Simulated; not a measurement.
CsF:
```xyz
2
Lattice="0.0000 2.9057 2.9057 2.9057 0.0000 2.9057 2.9057 2.9057 0.0000" Properties=species:S:1:pos:R:3 pbc="T T T"
Cs     0.0000     0.0000     0.0000
F      2.9057     2.9057     2.9057
```

Relaxed with LDA.

Problem. Give the optical modes at the zone centre with their infrared and Raman activity from DFPT, plane-wave PAW LDA.

Solution. Transverse frequencies, without the LO–TO term; a row sums one degenerate level.

| ω (cm⁻¹) | degeneracy | IR ((D/Å)²/amu) | Raman (Å⁴/amu) | activity | symmetry |
|---|---|---|---|---|---|
| 136 | 3 | 7.70 | 0 | IR | T1u |

Problem. How high does the top mode go among those that the LO–TO term moves?

Solution. 250 cm⁻¹ for q along x.

Space group Fm-3m (rock salt). The LDA relaxation kept the symmetry of its start; phonons on a q-mesh show no instability. Scalar-relativistic: spin–orbit coupling is off unless named, which matters more the heavier the elements.

Potentials: the later of the program's two PAW sets.
